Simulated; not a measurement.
With the unnamed program at the PBEsol level (PAW), MgGa2O4 in the spinel structure (Fd-3m) relaxes to a = 8.360 Å. Ga has 6 nearest neighbours from 2.00 Å (octahedral); Mg has 4 nearest neighbours from 1.97 Å (tetrahedral). Its formation energy from the elements is -2.17 eV/atom, with no fitted shifts.

It is gapped at this level: 3.28 eV (smallest direct gap 3.28 eV). The valence maximum lies on the Γ–X line, 2 % of the way from Γ and the conduction minimum at Γ. HSE06 on the same cell gives 5.07 eV. Gap from PBEsol with spin–orbit coupling: 3.28 eV. The electron mass is 0.28 mₑ (isotropic).

The bulk modulus is 175 GPa. The relaxed-ion elastic constants in GPa are C11 = 235, C12 = 145, C44 = 112. The elastic constants imply a Debye temperature near 590 K. Perturbation theory gives ε∞ = 3.74. Letting the ions move raises it to ε0 = 10.2. Born charges are Ga +2.97, Mg +2.14, O -2.02 e. Without the LO–TO term the highest mode at Γ lies at 679 cm⁻¹.

The cell was relaxed with PBEsol under the symmetry of its start; of distortions, only those at the zone centre were tested. The references are the lowest solids computed at this level, not always the standard phases (solids in place of the gases). Spin–orbit coupling is left out wherever it is not named.

Potentials: the later of the program's two PAW sets.
